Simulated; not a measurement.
**Sensitivity of the gradients in PtSe2 to the input**

Cell: a Materials Project structure (computed, not necessarily an observed phase), taken as it stands.

```
Pt Se
1.0
     3.71731    0.00000    0.00000
    -1.85865    3.21928    0.00000
     0.00000    0.00000    5.82007
Pt Se
1 2
Direct
  0.00000 0.00000 0.00000
  0.66667 0.33333 0.77461
  0.33333 0.66667 0.22539
```

Sites (sets of like atoms) are named by element and the number of their first atom in this list.

Reference run. All values are calculated (DFT, PBE, plane waves and PAW, scalar-relativistic, 420 eV cutoff, Γ-centred 9×9×5 k-points, Fermi–Dirac smearing 0.02 eV), not measured.

**Question.** The input is changed as follows: `scf.occupations`: {method: fermi_dirac, width: 0.02} → {method: gaussian, width: 1.0}; `scf.max_iter`: not typed → 75. What happens to V_zz (10²¹ V/m²) and η?

**Answer.** 

```
site  atom  V_zz reference  η reference  V_zz changed  η changed
  Pt     1            8.37         0.00          7.39       0.00
  Se     2           -8.07         0.00         -6.66       0.00
```

The largest change of V_zz is on Se, from -8.07 to -6.66. In per cent, |V_zz| changes by -12 on Pt, -17 on Se (all sites that start above 0.5). At these positions the changed run has forces up to 0.3 eV/Å, so its atoms aren't at their own equilibrium. SCF iterations: 7 and 6. The changed input holds a smearing of electronvolts, so its numbers aren't properties of the crystal.

On the reference run: Spin–orbit coupling is left out, which by the program's warning shifts gradients at and beside heavy atoms such as Pt by some per cent, and by up to a factor of two.

Of two timed runs behind this (inputs of 3 atoms), the shorter took 5.9 s of wall time and the longer 9.3 s, on one thread of Intel Xeon Platinum 8488C (Sapphire Rapids). Launch command: `dft run input.yaml --threads 1 --pin off --max-ram 3072MiB --backend cpu --events-out ev --progress --plain --runs-dir out`. The hosts were shared, and the program was a development build.
